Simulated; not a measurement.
AcSe: competing structure types

Method: PBEsol, scalar-relativistic; spin polarisation where moments were expected; PAW, 600 eV, Gaussian smearing of 0.05 eV.

8 relaxed cells of AcSe are compared, each from another structure type and at zero pressure. Energies are at 0 K and, with meshes that differ between cells, good to about 5 meV/atom.

**Question.** Which of these relaxed cells, the lowest five of the 8, lies lowest?
A. Space group Pm-3m. Conventional cell: a = 3.779 Å, b = 3.779 Å, c = 3.779 Å, α = 90.00°, β = 90.00°, γ = 90.00°. Ac (atom 1) has 8 Se at 3.27 Å as nearest neighbours. Se (atom 2) has 8 Ac at 3.27 Å as nearest neighbours.
B. Space group P-6m2. The conventional cell has a = 4.154 Å, b = 4.154 Å, c = 4.111 Å, α = 90.00°, β = 90.00°, γ = 120.00°. Around Ac (atom 1) lie 6 Se at 3.16 Å. Se (atom 2) is surrounded by 6 Ac at 3.16 Å.
C. Space group P6_3/mmc. Conventional cell: a = 4.330 Å, b = 4.330 Å, c = 7.515 Å, α = 90.00°, β = 90.00°, γ = 120.00°. Around Ac (atom 1) lie 6 Se at 3.13 Å. Se (atom 3) has 6 Ac at 3.13 Å as nearest neighbours.
D. Space group Fm-3m. The conventional cell has a = 6.231 Å, b = 6.231 Å, c = 6.231 Å, α = 90.00°, β = 90.00°, γ = 90.00°. Ac (atom 1) is surrounded by 6 Se at 3.12 Å. Se (atom 2) has 6 Ac at 3.12 Å as nearest neighbours.
E. Space group P6_3/mmc. Conventional cell: a = 4.231 Å, b = 4.231 Å, c = 7.982 Å, α = 90.00°, β = 90.00°, γ = 120.00°. Ac (atom 1) has 6 Se at 3.15 Å as nearest neighbours. Se (atom 3) is surrounded by 6 Ac at 3.15 Å.

**Answer.** D. It is the rocksalt start (final group Fm-3m); the next lies 45 meV/atom higher.

```csv
start,final group,ΔE (meV/atom),V (Å³/atom),gap (eV),B0 (GPa),unlike neighbours of Ac,their mean distance (Å)
rocksalt,Fm-3m,0,30.25,metal,72,6,3.12
antiNiAs,P6_3/mmc,45,30.51,metal,67,6,3.13
NiAs-type,P6_3/mmc,164,30.93,metal,–,6,3.15
WC-type,P-6m2,176,30.71,metal,59,6,3.16
CsCl-type,Pm-3m,192,26.99,metal,71,8,3.27
wurtzite,P6_3/mmc,316,37.23,metal,–,5,3.06
PtS-type,P4_2/mmc,527,41.48,metal,–,4,3.02
zincblende,F-43m,579,41.55,metal,43,4,3.00
```

Unlike neighbours are counted within 20 % of the shortest unlike distance from the first Ac site.

The lowest is the rocksalt start (final group Fm-3m), 45 meV/atom under the antiNiAs start (final group P6_3/mmc); for scale, kT at 300 K is 26 meV. The bonds lengthen as the coordination of Ac rises (3.01 Å with 4 neighbours, a mean of 2 cells, 3.06 Å with 5 neighbours, 3.14 Å with 6 neighbours, a mean of 4 cells, 3.27 Å with 8 neighbours), since the same electrons are shared among more bonds, and yet the volume falls (41.5, 37.2, 30.6, 27.0 Å³/atom), because higher coordination packs the atoms more densely. Some starts (wurtzite to h-MgO-type) relaxed away from their type, so their rows describe the final cell.

Most of these cells are trial structures from prototypes, so the list needn't hold the true ground state. Spin–orbit coupling is left out, which matters for the heaviest elements here. The PAW datasets were made for PBE.

All runs used the PAW datasets of the set soft_2.

Wall-clock times with 2 to 4 atoms in the input, where recorded: PBEsol single point (19 runs), 1.7 to 73 s each; PBEsol fixed-volume relaxation (8 runs), 10 to 21 s each. They ran on 4 threads of various Arm Neoverse processors (where recorded). Launch command of the longest: `dft run input.yaml --threads 4 --pin off --max-ram 4096MiB --backend cpu --events-out ev --progress --plain --runs-dir out`. This isn't a like-for-like benchmark. Some hosts were shared, and the program was a development build.
